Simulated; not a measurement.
MgSe (rock salt, Fm-3m) at seven volumes, DFT-PBEsol with PAW potentials, scaled uniformly. One row is withheld.

| V (Å³/atom) | P (GPa) |
|---|---|
| 18.412 | 7.40 |
| 19.019 | ? |
| 19.626 | 2.09 |
| 20.233 | -0.01 |
| 20.840 | -1.81 |
| 21.447 | -3.35 |
| 22.054 | -4.68 |

**Question.** Fit the shown pressures and predict the withheld one.

**Answer.** P = (3/2)B₀(x^(7/2) − x^(5/2))[1 + (3/4)(B′ − 4)(x − 1)] with x = (V₀/V)^(2/3). Least squares on the six rows gives V₀ = 20.230 Å³/atom, B₀ = 64.7 GPa, B′ = 4.11. At V = 19.019, x = 1.0420 and P = 4.53 GPa. The run itself gave 4.54 GPa.

The PBEsol relaxation kept the symmetry of its start.

Potentials: the later of the program's two PAW sets.
